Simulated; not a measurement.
Input and command of a plane-wave DFT calculation:

```yaml
crystal:
  lattice:
    - [3.9996877317, 0.0, 0.0]
    - [-1.9998438659, 3.4638311829, 0.0]
    - [0.0, 0.0, 12.5898546759]
  atoms:
    - { symbol: Cd, position: [0.3333333333, 0.6666666667, 0.3750201706] }
    - { symbol: Cd, position: [0.6666666667, 0.3333333333, 0.8750201706] }
    - { symbol: Br, position: [0.3333333333, 0.6666666667, 0.0001387983] }
    - { symbol: Br, position: [0.6666666667, 0.3333333333, 0.5001387983] }
    - { symbol: Br, position: [0.0, 0.0, 0.2498410311] }
    - { symbol: Br, position: [1.0, 1.0, 0.7498410311] }
    - { symbol: Li, position: [0.3333333333, 0.6666666667, 0.619047619] }
    - { symbol: Li, position: [0.6666666667, 0.3333333333, 0.119047619] }
basis:
  ecutwfc: 420
kpoints:
  mp_grid: { grid: [6, 6, 2] }
hamiltonian:
  xc: pbe
  dispersion: d3bj
scf:
  occupations: { method: gaussian, width: 0.1 }
output:
  forces: true
  stress: true
  eigenvalues: true
```

```bash
dft run input.yaml --threads 2 --pin off --max-ram 5120MiB --backend cpu --events-out ev --progress --plain --runs-dir out
```

Processor: Arm Neoverse V1, 2 threads, on a host shared with other jobs.

Question: Estimate time, memory and problem size.

Answer: About 4.6 s on 2 threads of Arm Neoverse V1, on a shared host, peak memory 0.42 GiB. It solves 45 bands at 14 k points (the mesh reduced by the symmetry that the task leaves, which can be less than the crystal's) with about 3403 plane waves, in 7 SCF iterations.
